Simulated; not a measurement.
Ag₂Pt:
```
Ag2Pt
1.0
    4.63735     0.00000     0.00000
   -2.31867     4.01606     0.00000
    0.00000     0.00000    26.00000
Ag Pt
2 1
Direct
  0.33333   0.66667   0.50000
  0.66667   0.33333   0.50000
  0.00000   0.00000   0.50000
```
Free-standing layer in the xy plane with vacuum along z and no interaction between images.

Relaxed with r²SCAN+D4.

Q: Tabulate the total density of states from r²SCAN+D4 in a plane-wave PAW code.

A: States/eV per cell of 3 atoms, means over 0.25 eV bins, energy of the bin centre from the Fermi level.

```tsv
E (eV)	total
-6.35	0.00
-6.10	0.59
-5.85	1.50
-5.60	4.44
-5.35	2.66
-5.10	5.84
-4.85	4.69
-4.60	3.03
-4.35	3.21
-4.10	7.61
-3.85	13.60
-3.60	4.75
-3.35	5.82
-3.10	8.02
-2.85	12.33
-2.60	4.83
-2.35	2.81
-2.10	1.79
-1.85	1.91
-1.60	2.49
-1.35	2.56
-1.10	2.29
-0.85	7.75
-0.60	4.03
-0.35	11.53
-0.10	8.13
0.15	1.20
0.40	0.65
0.65	0.62
0.90	0.62
1.15	0.62
1.40	0.63
1.65	0.63
1.90	0.72
2.15	0.97
2.40	1.02
2.65	1.09
2.90	1.22
3.15	1.41
3.40	1.22
3.65	1.09
3.90	1.21
4.15	1.16
4.40	1.12
4.65	1.10
```

Space group P6/mmm. The layer was typed in or built on a layer type; whether it exists free-standing was not checked. It is flat by the symmetry kept. The r²SCAN+D4 relaxation kept the symmetry of its start; whether a distortion lowers the energy is not shown. The run is not spin-polarised. The pairwise dispersion correction was not fitted to metals. Scalar-relativistic: spin–orbit coupling is off unless named, which matters more the heavier the elements.

Potentials: the later of the program's two PAW sets.
